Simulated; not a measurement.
# Which starts lead to the lowest Pd3PtSe4 cell?

Theory: DFT PBE, scalar-relativistic, plane waves, PAW. The screen uses 420 eV, coarse Γ-centred meshes (up to 0.6 Å⁻¹ on the start cell), Gaussian smearing of 0.15 eV, tolerances of 0.08 eV/Å and 0.8 GPa and 16 steps at most, with the symmetry of each start kept. No spin polarisation. Energies are free energies per atom, good to about 0.1 eV/atom between metallic cells, end volumes are rough, and groups of ends are read at 0.1 Å.

The candidates are structure types from databases with the species swapped, cells proposed by chemical analogy and random cells on Wyckoff sites, with guessed sizes.

```tsv
#	made from	sites	V start (Å³/atom)
1	random sites (P4/mmm)	Pd 1b, 2g; Pt 1d; Se 4i	21.2
2	random sites (P6/mmm)	Pd 3f; Pt 1a; Se 4h	22.7
3	random sites (P4/mmm)	Pd 1c, 2f; Pt 1a; Se 4i	24.9
4	Na3SbSe4 cell (I-43m)	Pd 6b; Pt 2a; Se 8c	22.3
5	random sites (F-43m)	Pd 4a, 4c, 4d; Pt 4b; Se 16e	25.0
6	random sites (P6/mmm)	Pd 2e, 1a; Pt 1b; Se 2d, 2c	26.3
7	proposed by analogy (P4_2/m)	Pd 4j, 2c; Pt 2e; Se 8k	20.7
8	proposed by analogy (Pmmm)	Pd 2t, 1c; Pt 1a; Se 2r, 2r	20.7
9	random sites (P6/mmm)	Pd 3g; Pt 1b; Se 3f, 1a	22.0
10	random sites (Pm-3m)	Pd 3d; Pt 1b; Se 3c, 1a	22.2
11	random sites (F-43m)	Pd 4c, 4a, 4b; Pt 4d; Se 16e	23.5
12	proposed by analogy (Cmmm)	Pd 4f, 2b; Pt 2a; Se 8n	20.7
13	LiMg3O4 cell (Pm-3m)	Pd 3c; Pt 1a; Se 3d, 1b	17.6
14	random sites (P4/mmm)	Pd 2f, 1d; Pt 1b; Se 4l	22.7
15	Pt4SeS3 cell (P-4m2)	Pd 1d, 2e; Pt 1a; Se 2g, 2g	21.1
16	random sites (P6/mmm)	Pd 3f; Pt 1a; Se 3g, 1b	25.2
17	proposed by analogy (P4_2/m)	Pd 4j, 2e; Pt 2c; Se 8k	20.7
18	CaCd3O4 cell (P4/mmm)	Pd 2h, 1b; Pt 1a; Se 2g, 1c, 1d	17.6
19	AlCr3B4 cell (Pmmm)	Pd 1b, 2q; Pt 1h; Se 2r, 2t	18.9
20	Sm3DyS4 cell (Pmmm)	Pd 2t, 1c; Pt 1a; Se 1g, 2s, 1e	19.0
21	TaCu3Se4 cell (P-43m)	Pd 3d; Pt 1a; Se 4e	23.5
22	random sites (P6/mmm)	Pd 3f; Pt 1a; Se 2e, 2d	23.9
```

**Question.** Which candidates end lowest after the short relaxation, and how do the others rank?

**Answer.** The lowest end has space group Pmmm (No. 47) and 17.5 Å³/atom; only candidate 20 reaches it. The lowest start before relaxing, candidate 17, ends close behind. 6 other ends lie within 0.1 eV/atom of it, so the top isn't resolved yet.

```csv
#,E start (eV/atom),E end (eV/atom),end group,V end (Å³/atom),finished,same end as
20,0.12,0.00,Pmmm,17.5,yes,-
17,0.06,0.02,P4_2/m,20.6,yes,-
7,0.07,0.03,P4_2/m,20.5,yes,-
12,0.11,0.06,Cmmm,22.5,yes,-
13,0.08,0.06,Pm-3m,18.4,yes,-
8,0.12,0.08,Pmmm,22.5,yes,-
18,0.13,0.09,P4/mmm,18.6,yes,-
10,0.34,0.13,Pm-3m,18.3,yes,13
19,1.52,0.21,Pmmm,18.1,stopped early,-
21,0.27,0.26,P-43m,25.1,yes,-
4,0.66,0.36,I-43m,17.4,yes,-
15,0.51,0.39,P-4m2,23.9,yes,-
16,1.12,0.39,P6/mmm,17.9,yes,-
2,0.85,0.39,P6/mmm,28.1,yes,-
9,2.65,0.40,P6/mmm,17.5,stopped early,16
1,1.20,0.83,P4/mmm,24.5,yes,-
3,1.57,0.86,P4/mmm,24.3,yes,-
22,1.10,0.95,P6/mmm,23.6,yes,-
6,1.70,1.14,P6/mmm,25.4,yes,-
14,9.55,1.14,P4/mmm,31.9,stopped early,-
5,3.74,1.47,F-43m,40.3,yes,-
11,3.73,1.71,F-43m,40.3,yes,-
```

Energies count from the lowest end; groups are read at 0.1 Å. Cells stopped early, at the step cap or the time limit, are upper bounds. Ends are matched loosely, so a merged end can be a slightly distorted copy, and ends listed apart can be strained forms of one structure.

These runs have no spin–orbit coupling, which can matter for Pt. The runs shown took about 10 CPU minutes on AMD EPYC 9R45 96-Core Processor (Zen 5), a shared host. Some candidate types were left out of the draw beforehand, so a known form may be missing.
